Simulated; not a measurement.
# Mg: stiffness from a series of strains

```xyz
2
Lattice="3.2093 0.0000 0.0000 -1.6046 2.7793 0.0000 0.0000 0.0000 5.2103" Properties=species:S:1:pos:R:3 pbc="T T T"
Mg    0.0000    1.8529    1.3026
Mg    1.6046    0.9264    3.9077
```

Atoms are numbered in the order listed.

The cell is COD entry 9008506, as deposited and not checked against the literature; nothing was relaxed.

The calculation used an electronic-structure code, DFT, LDA, all-electron LAPW, scalar-relativistic.

Numerical set-up: a Γ-centred 12×12×7 k mesh, Fermi–Dirac smearing of 0.05 eV, basis error target 1 meV/atom, no spin polarisation.

The strain is applied along the Cartesian axes of the cell as listed (the other components stay zero). Fractional coordinates are held (clamped ions).

σ is the change of stress from the unstrained cell, whose pressure is -2.49 GPa (positive in compression); in σ tension is positive, so slopes are stress–strain coefficients at that pressure. In a metal the k mesh adds noise.

Only quantities that a quadratic follows smoothly over the whole series are listed; rougher ones are left out.

```csv
εxx = εyy,σzz (GPa),σxx (GPa)
-0.0200,-0.39,-1.77
-0.0100,-0.19,-0.83
0.0000,0.00,0.00
0.0200,0.44,1.36
```

Question: Fit the series and read off the stiffness at zero strain.

Answer: Least-squares fits y = p0 + p1 x + p2 x² to the rows give σzz (GPa): p1 = 20.7, p2 = 52; σxx (GPa): p1 = 78.2, p2 = -520. So C13 + C23 = 21 GPa and C11 + C12 = 78 GPa, for these axes.

Question: One run, at εxx = εyy = 0.0100, is withheld. Predict its row.

Answer: The fits give 0.22, 0.73; the run gave 0.23, 0.72.

Run times: 5 timed runs behind this (inputs of 2 atoms) needed 3.9 to 5.2 s of wall time each (median 3.9 s), on one thread of Arm Neoverse V2 or Intel Xeon 6975P-C (Granite Rapids). Launch command: `dft run input.yaml --threads 1 --pin off --max-ram 3072MiB --backend cpu --events-out ev --progress --plain --runs-dir out`. The hosts were shared, so the times are rough. The program was a development build.
